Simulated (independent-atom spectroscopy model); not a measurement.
X-ray fluorescence of Mn₃B₄W

Material: Mn₃B₄W, density 8.965 g/cm³ (from a DFT-relaxed cell). Calculated with the Sherman equation for a thick sample under monochromatic light: primary fluorescence only, ideal detector. Only a fixed set of main lines is modelled (Kα, Kβ; from Sc Lℓ, Lη, Lα, Lβ1-4,6,15, Lγ1-3; from Gd Mα and Mβ, which are rough), and Siegbahn partners within 80 eV are merged at their weighted mean. Lines under 1 keV or 0.3 % are left out.

Input settings:

```yaml
task: "xrf"
elements: ["Mn", "B", "W"]
counts: [3, 4, 1]
density: 8.965   # g/cm^3
photon_energy: 59.54   # keV
incidence_angle: 45   # deg
take_off_angle: 45   # deg
```

Conditions: 59.54 keV photons, incidence 45°, take-off 45° from the surface.

| energy (keV) | assignment | relative intensity | depth (μm) |
| --- | --- | --- | --- |
| 1.773 | W Mα1,2 | 2.4 | 0.57 |
| 1.834 | W Mβ | 0.71 | 0.49 |
| 5.895 | Mn Kα1,2 | 64.4 | 3.8 |
| 6.490 | Mn Kβ1,3 | 11.0 | 4.8 |
| 7.387 | W Lℓ | 3.4 | 3.3 |
| 8.391 | W Lα1,2 | 98.9 | 4.5 |
| 8.724 | W Lη | 2.1 | 5.0 |
| 9.525 | W Lβ4 | 27.3 | 6.2 |
| 9.612 | W Lβ6 | 1.6 | 6.4 |
| 9.672 | W Lβ1 | 100.0 | 6.5 |
| 9.819 | W Lβ3 | 37.0 | 6.7 |
| 9.960 | W Lβ2,15 | 27.2 | 7.0 |
| 11.285 | W Lγ1 | 17.1 | 6.0 |
| 11.646 | W Lγ2,3 | 13.1 | 5.2 |

The depth is the 1/e sampling depth of each line in this geometry.

No peak is listed for B: its lines are not excited, lie outside the range or fall under the cut.
